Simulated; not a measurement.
Is this SnCl stable against decomposition?

Method: DFT PBE, scalar-relativistic, plane waves, PAW. All cells share a 420 eV cutoff and Γ-centred k meshes spaced about 0.3 Å⁻¹ or finer (0.25 for metals, 2π included). No spin polarisation.

The zero of energy is the elements' standard structures at the same level (Cl₂ as a molecule); no fitted shifts are applied. The references include grey tin.

These are static total energies at zero pressure. Weakly bound directions are ill-defined at this level, which has no dispersion term (SnCl P-3m1, SnCl2 Pnma).

The competitors are the elements and 3 reference phases of this chemical system (from databases or known types: SnCl, SnCl2, SnCl4), relaxed at the same level; other known phases may be missing.

The candidate was reached from: a cell proposed by chemical analogy.

```cif
data_structure
_symmetry_space_group_name_H-M 'P 1'
_symmetry_Int_Tables_number 1
_cell_length_a 4.9390
_cell_length_b 4.9390
_cell_length_c 8.4750
_cell_angle_alpha 90.000
_cell_angle_beta 90.000
_cell_angle_gamma 120.000
_cell_volume 179.04
loop_
_atom_site_label
_atom_site_type_symbol
_atom_site_fract_x
_atom_site_fract_y
_atom_site_fract_z
_atom_site_occupancy
Sn1 Sn 0.66667 0.33333 0.96048 1
Sn2 Sn 0.33333 0.66667 0.03952 1
Cl1 Cl 0.66667 0.33333 0.68005 1
Cl2 Cl 0.33333 0.66667 0.31995 1
```

**Question.** Where does it stand against these competitors?

**Answer.** Not stable. Its formation energy is -0.621 eV/atom. The lowest competing mixture at this composition is this:

```
phase    space group             source  share of atoms  ΔE_f (eV/atom)
   Sn              -            element          0.2500           0.000
SnCl2  Pnma (No. 62)  Materials Project          0.7500          -1.047
```

The mixture lies at -0.785 eV/atom, and the candidate lies 164 meV/atom above it. The candidate matches no cell in the subsets of the Crystallography Open Database and the Materials Project at hand. It is metastable at best. Phonons aren't part of this comparison.
